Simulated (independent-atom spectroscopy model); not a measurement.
**X-ray reflectivity of Co / Ru / AlN / ZrO₂ / Si**

Model calculation of the specular X-ray reflectivity by Parratt recursion with Névot-Croce roughness and Henke factors; no beam divergence or background; θ is the grazing angle of incidence, not 2θ. Photon energy 10000 eV; layers from the top.

```tsv
layer	density (g/cm³)	thickness (nm)	roughness of its top (nm)
Co	8.38	55	0.28
Ru	12.23	6.12	0.5
AlN	3.21	27.4	0.88
ZrO₂	5.63	3.54	0.52
Si	2.33	substrate	0.36
```

```
θ (°)  log₁₀ R
 0.06    -0.02
 0.07    -0.02
 0.08    -0.02
 0.09    -0.02
  0.1    -0.03
 0.11    -0.03
 0.12    -0.03
 0.13    -0.04
 0.14    -0.04
 0.15    -0.04
 0.16    -0.05
 0.17    -0.05
 0.18    -0.06
 0.19    -0.06
  0.2    -0.07
 0.21    -0.07
 0.22    -0.08
 0.23    -0.08
 0.24    -0.09
 0.25    -0.10
 0.26    -0.11
 0.27    -0.13
 0.28    -0.14
 0.29    -0.17
  0.3    -0.20
 0.31    -0.25
 0.32    -0.35
 0.33    -0.48
 0.34    -0.63
 0.35    -0.72
 0.36    -0.87
 0.37    -1.00
 0.38    -0.94
 0.39    -1.10
  0.4    -1.42
 0.41    -1.13
 0.42    -1.14
 0.43    -1.58
 0.44    -1.63
 0.45    -1.37
 0.46    -1.35
 0.47    -1.59
 0.48    -2.20
 0.49    -1.66
  0.5    -1.39
 0.51    -1.62
 0.52    -2.39
 0.53    -2.00
 0.54    -1.75
 0.55    -1.80
```

The reflectivity stays below one half from 0.32° on. Away from its ends the grid shows 5 minima deeper than 0.02 in log₁₀ R, and log₁₀ R is -1.8 at 0.55°. Above the critical angle this step would barely resolve the fastest fringes.
